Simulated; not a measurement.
TiPbO$_{3}$ (tetragonal-perovskite type, space group P4mm)

```xyz
5
Lattice="3.8604 0.0000 0.0000 0.0000 3.8604 0.0000 0.0000 0.0000 4.2601" Properties=species:S:1:pos:R:3 pbc="T T T"
Ti     1.9302     1.9302     1.9847
Pb     0.0000     0.0000     0.0255
O      1.9302     1.9302     3.7462
O      1.9302     0.0000     1.6077
O      0.0000     1.9302     1.6077
```

The volume is varied about the relaxed value V₀ at fixed cell shape. The atoms relax within the cell's symmetry.

Computed with PBEsol (plane waves to 420 eV, PAW, scalar-relativistic). k mesh 9×9×8 (Γ-centred), Fermi-Dirac smearing 0.05 eV. E stands for the smeared free energy. With the shape held, the modulus is that of even scaling; a crystal free to change shape is softer. Spin-orbit coupling is left out, though Pb is heavy. TiPbO3 is run without spin polarisation. TiPbO3 was relaxed with its symmetry unable to fall. ΔE is measured from the relaxed starting cell.

```csv
V (Å³/atom),ΔE (meV/atom)
11.936,18.7
12.088,11.6
12.241,6.3
12.393,2.7
12.545,0.7
12.698,0.0
12.850,0.6
13.002,2.4
13.155,5.3
13.307,9.2
13.459,14.0
```

What is the fitted pressure derivative B₀′?

6.3.

What bulk modulus at fixed cell shape B₀ follows from a third-order Birch-Murnaghan fit?

113 GPa.

(Under strain, the slope of the energy per volume gives the stress and its curvature an elastic modulus.)
